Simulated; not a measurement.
The relaxed structure here is a generated cell of VSi2: the first start was made by placing the elements on the sites of a structure type, and the end was not matched to a known phase here, so it may be hypothetical.

The end point of a relaxation of VSi₂. The numbers are results of r2SCAN (plane waves to 500 eV, PAW, scalar-relativistic), not measurements.

```cif
data_Si6V3
_chemical_formula_sum 'Si6 V3'
_space_group_name_H-M_alt 'P 1'
_space_group_IT_number 1
_cell_length_a 6.69297
_cell_length_b 6.69297
_cell_length_c 3.32294
_cell_angle_alpha 90.000
_cell_angle_beta 90.000
_cell_angle_gamma 120.000
loop_
_space_group_symop_operation_xyz
  'x, y, z'
loop_
_atom_site_label
_atom_site_type_symbol
_atom_site_fract_x
_atom_site_fract_y
_atom_site_fract_z
_atom_site_occupancy
Si1 Si 0.26382 0.00000 0.00000 1
Si2 Si 0.00000 0.26382 0.00000 1
Si3 Si 0.73618 0.73618 0.00000 1
Si4 Si 0.63434 0.00000 0.50000 1
Si5 Si 0.00000 0.63434 0.50000 1
Si6 Si 0.36566 0.36566 0.50000 1
V1 V 0.00000 0.00000 0.50000 1
V2 V 0.33333 0.66667 0.00000 1
V3 V 0.66667 0.33333 0.00000 1
```

**Question.** Find the space group and the Wyckoff positions (tolerance 0.01 Å).

**Answer.** Space group P-62m (No. 189); a = b = 6.6930 Å, c = 3.3229 Å, α = β = 90.00°, γ = 120.00°

```csv
atom,site,symmetry,x,y,z
Si,3f,m2m,0.0000,0.2638,0.0000
Si,3g,m2m,0.3657,0.3657,0.5000
V,1b,-62m,0.0000,0.0000,0.5000
V,2c,-6..,0.3333,0.6667,0.0000
```

This is the AFLOW prototype A2B_hP9_189_fg_bc (C22, as in Fe2P).

**Question.** Give the shortest distances between elements (the closest pairs, up to four, under 3.6 Å).

**Answer.** Si–V 2.42 Å; Si–Si 2.75 Å; V–V 3.32 Å.

| Item | Value |
|---|---|
| Volume per atom | 14.32 Å³ |
| Density | 4.14 g/cm³ |
| Band gap | zero (metallic) |
| Density of states at the Fermi level | about 0.41 states/eV/atom (0.05 eV Fermi–Dirac broadening, 8×8×14 k-mesh) |
| Magnetic moment | net 0.59 μB/atom, ferromagnetic |

Spin state reached: ferromagnetic (net 0.59 μB/atom), from parallel starting moments; other spin orders were not run from this start.

The run could not lose the symmetry of its start, so the end can be a saddle point.
